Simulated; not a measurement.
Relaxed-ion elastic tensor of ZrMo (CsCl type, space group No. 221) in GPa (Voigt order), DFT-PBEsol with PAW potentials; density 8.65 g/cm³, 17.96 Å³ per atom.

```
 226   130   130   0.0   0.0   0.0
 130   226   130   0.0   0.0   0.0
 130   130   226   0.0   0.0   0.0
 0.0   0.0   0.0  13.7   0.0   0.0
 0.0   0.0   0.0   0.0  13.7   0.0
 0.0   0.0   0.0   0.0   0.0  13.7
```

Is the crystal mechanically stable?

Yes: the smallest eigenvalue of C is 13.7 GPa.

Work out the Voigt, Reuss and Hill averages.

K_V = 162, K_R = 162, K_H = 162; G_V = 27.3, G_R = 19.2, G_H = 23.3 GPa.

Give Young's modulus, Poisson's ratio, Pugh's ratio and the universal anisotropy index.

E = 9KG/(3K + G) = 66.6 GPa; ν = 0.43; K/G = 6.97 (ductile by the Pugh limit of 1.75); A_U = 5G_V/G_R + K_V/K_R − 6 = 2.12.

Estimate the sound speeds and the Debye temperature.

v_l = √((K + 4G/3)/ρ) = 4730 m/s, v_t = √(G/ρ) = 1640 m/s, mean 1860 m/s; Θ = (h/k)(3n/4πV)^(1/3) v_m = 212 K.

Give the Zener ratio and Young's modulus along [100], [110] and [111].

A = 2C44/(C11 − C12) = 0.29; 1/E = S11 − 2(S11 − S12 − S44/2)Γ with Γ = 0, 1/4, 1/3 gives 130, 48.5, 40.1 GPa.

Space group Pm-3m (CsCl type). The start of the workflow was typed in or built on a structure type; neither database checked (COD, Materials Project) lists it. Its standing as an ambient phase is unchecked. The PBEsol relaxation kept the symmetry of its start; of distortions, only those at the zone centre were tested. No spin polarisation was allowed. As this level gives no gap, shear constants depend on the k-mesh and smearing (Fermi–Dirac, 0.1 eV here). On the denser mesh and wider smearing of the elastic run this cell carries a stress of 0.4 GPa.

Potentials: the earlier of the program's two PAW sets. The files were generated under PBE; for other functionals the program regenerates the frozen cores, and for LDA and PBEsol the local potential too.
